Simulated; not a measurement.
Mg₂Si (antifluorite type, space group Fm-3m)

```xyz
6
Lattice="0.0000 6.3644 6.3644 3.1822 0.0000 3.1822 3.1822 3.1822 0.0000" Properties=species:S:1:pos:R:3 pbc="T T T"
Si     0.0000     0.0000     0.0000
Si     0.0000     3.1822     3.1822
Mg     1.5911     1.5911     1.5911
Mg     1.5911     4.7733     4.7733
Mg     4.7733     4.7733     4.7733
Mg     4.7733     7.9555     7.9555
```

Scan: atom 5 (Mg, nearest neighbour Si at 2.756 Å; its periodic images, 4.5 Å or more away, move with it) is displaced along Cartesian x, direction (1.000, 0.000, 0.000) in Cartesian axes, by s. The other atoms stay.

Method: PBE (plane waves to 420 eV, PAW, scalar-relativistic). k mesh 7×7×7 (Γ-centred), Fermi-Dirac smearing 0.05 eV. Energies are smeared free energies. As the smearing reaches across the gap at some points, energies and forces of such displacements shift with the k mesh and the smearing. F∥ is the force on the atom along that direction. Mg2Si was relaxed with its symmetry unable to fall. The PAW data are the program's earlier set. The zero of ΔE is the undisplaced structure.

Q: Estimate the ΔE (meV/cell) and F∥ (eV/Å) for s (Å) = -0.440, -0.220, 0.110, 0.220, 0.330, 0.440.

A: 
| s (Å) | ΔE (meV/cell) | F∥ (eV/Å) |
|---|---|---|
| -0.440 | 431 | 2.018 |
| -0.220 | 105 | 0.964 |
| 0.110 | 26 | -0.474 |
| 0.220 | 105 | -0.959 |
| 0.330 | 238 | -1.466 |
| 0.440 | 429 | -2.013 |

(A displaced cell: forces are minus the slopes of the energy, force constants its curvatures, and phonons follow from these.)
